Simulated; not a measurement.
A starting guess for Cr2C:

```
CELL_PARAMETERS angstrom
      3.71667     0.00000     0.00000
      0.00000     3.71667     0.00000
      0.00000     0.00000     5.67106
ATOMIC_POSITIONS crystal
  Cr 0.00000 0.00000 0.00000
  Cr 0.50000 0.50000 0.00000
  Cr 0.50000 0.00000 0.27000
  Cr 0.00000 0.50000 0.73000
  C  0.50000 0.00000 0.70000
  C  0.00000 0.50000 0.30000
```
Starting moments (μB, in the order of the atoms Cr Cr Cr Cr C C): 3.0 3.0 3.0 3.0 0.0 0.0.

Question: What pressure and largest force component does r²SCAN (plane waves, PAW) find here?

Answer: -19.3 GPa and 3.48 eV/Å.

Question: Cell and atoms are relaxed under the start's symmetry. What changes?

Answer: The volume shrinks by 28.8 % and the energy changes by -948 meV/atom; space group P4/nmm. Structure at the end of this first relaxation, on a coarse k-mesh:
```
CELL_PARAMETERS angstrom
      3.14419     0.00000     0.00000
      0.00000     3.14419     0.00000
      0.00000     0.00000     5.63945
ATOMIC_POSITIONS crystal
  Cr 0.00000 0.00000 0.00000
  Cr 0.50000 0.50000 0.00000
  Cr 0.50000 0.00000 0.36183
  Cr 0.00000 0.50000 0.63817
  C  0.50000 0.00000 0.71782
  C  0.00000 0.50000 0.28218
```

The cell is a constructed one: a structure type filled with these elements; neither database checked (COD, Materials Project) lists it. Whether it is the stable phase at ambient conditions was not checked. Symmetry was held in the r²SCAN relaxation; its stability against distortions is not shown here. The relaxation starts from the moments given but does not keep them: it ends with about 1.8 μB on the third and fourth Cr and only about -0.15 μB on the first two; the last run of the workflow is ferromagnetic, chosen from 2 collinear starts compared on coarse meshes (ties went to the first, and starts can fall back to one state), not a proven ground state. For itinerant 3d metals, meta-GGAs of the SCAN family and hybrids are commonly reported to give too large moments.

Potentials: the earlier of the program's two PAW sets. The files were generated under PBE; for other functionals the program regenerates the frozen cores, and for LDA and PBEsol the local potential too.
